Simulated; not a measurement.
**Zn₄Te₃S: computed property card**

Zn₄Te₃S:
```yaml
crystal:
  lattice:
    - [4.17778, 0.00000, 0.00000]
    - [0.00000, 4.17778, 0.00000]
    - [0.00000, 0.00000, 11.70709]
  atoms:
    - { symbol: Zn, position: [0.50000, 0.00000, 0.89853] }
    - { symbol: S, position: [0.00000, 0.00000, 0.00000] }
    - { symbol: Zn, position: [0.00000, 0.50000, 0.10147] }
    - { symbol: Te, position: [0.50000, 0.50000, 0.23433] }
    - { symbol: Zn, position: [0.50000, 0.00000, 0.36681] }
    - { symbol: Te, position: [0.00000, 0.00000, 0.50000] }
    - { symbol: Zn, position: [0.00000, 0.50000, 0.63319] }
    - { symbol: Te, position: [0.50000, 0.50000, 0.76567] }
```

Space group P-4m2 (No. 115); conventional cell a = 4.1778 Å, b = 4.1778 Å, c = 11.7071 Å, α = 90.00°, β = 90.00°, γ = 90.00°.

Method: the unnamed program at the PBEsol level (PAW). Structure relaxed to zero pressure with the same functional. Other levels are named where they apply.

**Cell and energy**

```json
{
 "volume_per_atom": "25.54 Å³",
 "density": "5.50 g/cm³",
 "Formation energy from the elements (no fitted shifts)": "-0.47 eV/atom"
}
```

**Electronic structure**

```json
{
  "band_gap": "1.06 eV (direct)",
  "valence_band_maximum": "at Γ",
  "conduction_band_minimum": "at Γ",
  "electron_effective_mass": "0.099 mₑ (isotropic)",
  "Electron effective mass with spin–orbit coupling": "0.092 mₑ (isotropic)",
  "Hole effective mass, band 1 of 2 at the edge": "3.6 along x, 0.58 along z (mₑ)",
  "Hole effective mass, band 2 of 2 at the edge": "0.078 along x, 0.58 along z (mₑ)",
  "Hole effective mass with spin–orbit coupling": "0.12, 0.12, 0.55 mₑ (principal values)",
  "Gap with spin–orbit coupling": "0.80 eV"
}
```

**Mechanics**

```json
{
  "Bulk modulus (Birch–Murnaghan fit)": "55.5 GPa",
  "Pressure derivative B′": "4.6",
  "Elastic constants (relaxed ions, GPa)": "C11 = 97.3, C12 = 26.5, C13 = 44.3, C33 = 75.3, C44 = 33.9, C66 = 17.0",
  "mechanical_stability": "stable (all eigenvalues of C positive)",
  "hill_bulk_and_shear_moduli": "55.5 and 25.7 GPa",
  "Young's modulus": "66.7 GPa",
  "Poisson's ratio": "0.30",
  "debye_temperature_from_the_elastic_constants": "244 K",
  "Piezoelectric stress constants (proper, relaxed ions, C/m²)": "e15 = -0.05, e24 = 0.05, e31 = -0.07, e32 = 0.07"
}
```

**Dielectric response**

```json
{
 "Electronic dielectric constant ε∞ (DFPT)": "8.54 (xx = yy), 8.47 (zz)",
 "Born charges (a third of the trace)": "Zn +1.85 to +2.12, S -2.50, Te -1.83 to -1.81 e"
}
```

**Phonons**

```json
{
 "Highest zone-centre frequency (without LO–TO term)": "264 cm^-1",
 "zone_centre_stability": "no imaginary mode at Γ"
}
```

The start of the workflow was typed in or built on a structure type; neither database checked (COD, Materials Project) lists it. Its standing as an ambient phase is unchecked. Symmetry was held in the PBEsol relaxation. Signs of piezoelectric constants follow the polarity of the cell as given. The references are the lowest solids computed at this level, not always the standard phases. Spin–orbit coupling is left out wherever it is not named.

Potentials: the earlier of the program's two PAW sets. The files were generated under PBE; for other functionals the program regenerates the frozen cores, and for LDA and PBEsol the local potential too.
